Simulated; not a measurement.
Input file for the program:

Input:
```yaml
crystal:
  lattice:
    - [0.0, 2.614861599, 2.614861599]
    - [2.614861599, 0.0, 2.614861599]
    - [2.614861599, 2.614861599, 0.0]
  atoms:
    - { symbol: Mg, position: [0.5, 0.5, 0.5] }
    - { symbol: S, position: [0.0, 0.0, 0.0] }
kpoints:
  mp_grid: { grid: [9, 9, 9] }
  band_path:
    path:
      - [[0.0, 0.0, 0.0], [0.5, 0.0, 0.5], [0.625, 0.25, 0.625]]  # Γ-X-U
      - [[0.375, 0.375, 0.75], [0.0, 0.0, 0.0], [0.5, 0.5, 0.5], [0.5, 0.25, 0.75], [0.5, 0.0, 0.5]]  # K-Γ-L-W-X
      - [VBM, CBM]
    npoints: 18
basis: { xc_grid: 2 }
hamiltonian:
  xc: pbe
  pseudopotentials: { kind: paw }
scf:
  n_extra_bands: 8
  convergence: { dr2_threshold: 0.0000000001 }
  occupations: { method: fixed }
checkpoint: { write: static.run }
output:
  forces: true
  stress: true
  eigenvalues: true
  cutoff_correction: 700 eV
  dos:
    e_range: [-15.0, 12.0]
    de: 0.05
    nscf_kmesh: { grid: [14, 14, 14] }
    projected: { site_lists: { cell: [Mg, S] } }
```

Output (shortened):

```
Pseudopotential: Mg, paw, valence charge 10
Pseudopotential: S, paw, valence charge 6
Functional definition: PBE
Crystal: 2 atoms, lattice volume = 35.758 Å³
Basis set: ecut = 420 eV, 725 PW (Γ), exchange–correlation on 50×50×50 points (8 copies of the dense FFT grid, shifted against one another)
Bands: 16, of which v1, the nominal top of the filled ones, is band 8 counted from 1 (7 counted from 0)
Symmetry: 48 space group operations
Space group: Fm-3m (ITA 225), of the structure as read, at distance tolerance 3.3e-5 Å
k-points: 35 of 729
SCF iter   1: F=—  HF=-2828.749068 eV  |F-HF|=—  |Δ(HF+E_count)|=         —  Δρ=4.14e-4  dr2=5.32e-5  ethr=1.77e-3  ⟨swp⟩=5.8  Hψ=2703  notcnv=0  defer=197
preconditioner: auto → none
SCF iter   2: F=—  HF=-2828.748889 eV  |F-HF|=—  |Δ(HF+E_count)|=   1.79e-4  Δρ=2.72e-4  dr2=3.06e-5  ethr=3.33e-7  ⟨swp⟩=3.2  Hψ=1256  notcnv=0  defer=206
SCF iter   3: F=—  HF=-2828.748936 eV  |F-HF|=—  |Δ(HF+E_count)|=   4.67e-5  Δρ=3.35e-4  dr2=6.31e-5  ethr=1.91e-7  ⟨swp⟩=2.0  Hψ=660  notcnv=0  defer=202
SCF iter   4: F=—  HF=-2828.748915 eV  |F-HF|=—  |Δ(HF+E_count)|=   2.12e-5  Δρ=9.97e-5  dr2=5.22e-6  ethr=1.91e-7  ⟨swp⟩=2.0  Hψ=593  notcnv=0  defer=116
SCF iter   5: F=—  HF=-2828.748913 eV  |F-HF|=—  |Δ(HF+E_count)|=   1.76e-6  Δρ=3.08e-6  dr2=1.76e-9  ethr=3.26e-8  ⟨swp⟩=2.0  Hψ=592  notcnv=0  defer=92
SCF iter   6: F=—  HF=-2828.748912 eV  |F-HF|=—  |Δ(HF+E_count)|=   6.91e-7  Δρ=1.97e-6  dr2=2.11e-9  ethr=1.10e-11  ⟨swp⟩=2.5  Hψ=707  notcnv=0  defer=92
SCF iter   7: F=—  HF=-2828.748912 eV  |F-HF|=—  |Δ(HF+E_count)|=  6.32e-10  Δρ=4.74e-7  dr2=1.35e-10  ethr=1.10e-11  ⟨swp⟩=2.1  Hψ=586  notcnv=0  defer=92
SCF iter   8: F=-2828.748912 eV  HF=-2828.748912 eV  |F-HF|=2.27e-12  |Δ(HF+E_count)|=  4.27e-11  Δρ=5.82e-8  dr2=2.00e-12  ethr=1.00e-12  ⟨swp⟩=9.0  Hψ=2771  notcnv=0
SCF 1 converged in 8 iterations: F = -2828.748912 eV  dr2 = 2.00e-12
NSCF: frozen V_eff on 16 k-points
NSCF: frozen V_eff on 16 k-points
NSCF: frozen V_eff on 16 k-points
NSCF: frozen V_eff on 5 k-points
NSCF: frozen V_eff on 5 k-points
NSCF: frozen V_eff on 11 k-points
NSCF: frozen V_eff on 9 k-points
NSCF: frozen V_eff on 5 k-points
NSCF: frozen V_eff on 9 k-points
NSCF: frozen V_eff on 4 k-points
NSCF: frozen V_eff on 6 k-points
NSCF: frozen V_eff on 4 k-points
NSCF: frozen V_eff on 6 k-points
NSCF: frozen V_eff on 4 k-points
NSCF: frozen V_eff on 129 k-points
NSCF: frozen V_eff on 104 k-points
SCF converged after 8 iterations
Free energy (F): -2828.748912 eV
Harris-Foulkes:  -2828.748912 eV  (|F-HF|=2.27e-12)
Internal energy: -2828.748912 eV  (E = F + TS)
E sigma→0 (E₀):  -2828.748912 eV
Estimated correction to a cutoff of 700 eV: -0.000522 eV
Fermi energy:    6.214526 eV
--- Per-component energies (eV) ---
  E_band       = -334.529249
  E_kinetic    = 184.897899
  E_local      = -1673.492609  (includes V_loc(G=0)·N_el)
  E_nonlocal   = 123.390481
  E_hartree    = 595.613895
  E_xc         = -127.571153
  E_vxc        = -126.803820  (∫ρ·V_xc dr)
  E_paw        = -893.120905  (= ΣΔE_a)
  E_vpaw       = -33.748986  (= ΣTr[D̂ρ^β])
  E_aug_tail   = -0.000001  (compensation charges beyond the density's cutoff)
  E_ewald      = -1038.466519
  E_smearing   =  0.000000  (= −TS)
  E_closure    = 0.000000  (closes the sum)
  Σ components = -2828.748912   (vs F -2828.748912, Δ=0.00e0)
  [band-id]    e_kinetic+e_local+e_nonlocal+2·e_hartree+e_vxc+e_vpaw+e_augmentation_tail = -334.529246   (vs E_band -334.529249, Δ=2.57e-6)
--- Forces (eV/Å), atoms counted from 1 ---
  atom   1  Mg     0.00000000     0.00000000     0.00000000
  atom   2  S      0.00000000     0.00000000     0.00000000
  max |Σ_I F_I| component: 0.0 eV/Å
--- Stress (GPa, compression-positive) ---
        0.002212       0.000000       0.000000
        0.000000       0.002212       0.000000
        0.000000       0.000000       0.002212
  P = ⅓ Tr σ = 0.0022 GPa (0.022 kbar)
--- Band table (eV; the first three rows and the last of 35) ---
  k-point 0: bands = ["-68.5375", "-35.2891", "-35.2891", "-35.2891", "-6.3659", "6.2145", "6.2145", "6.2145", "9.8183", "14.1402", "14.1402", "14.1402", "16.4577", "16.4577", "18.7160", "19.3357"]
  k-point 1: bands = ["-68.5374", "-35.2898", "-35.2892", "-35.2892", "-6.2482", "5.3590", "6.1359", "6.1359", "10.5026", "13.8513", "14.3485", "14.3485", "15.9143", "15.9143", "18.9026", "19.9215"]
  k-point 2: bands = ["-68.5373", "-35.2916", "-35.2894", "-35.2894", "-5.9223", "3.8274", "5.9528", "5.9528", "11.1178", "14.1443", "14.1575", "14.1575", "16.1200", "16.1200", "18.1919", "22.5035"]
  k-point 34: bands = ["-68.5371", "-35.2933", "-35.2926", "-35.2912", "-4.7301", "2.7472", "3.3085", "4.1474", "11.3405", "13.5652", "13.8540", "15.2622", "19.6928", "19.9523", "22.2520", "22.2955"]
```

Cost: very roughly 8 core-seconds on shared cores.

The cell was relaxed with PBE under the symmetry of its start.

Potentials: the later of the program's two PAW sets.

The program is a plane-wave DFT code.
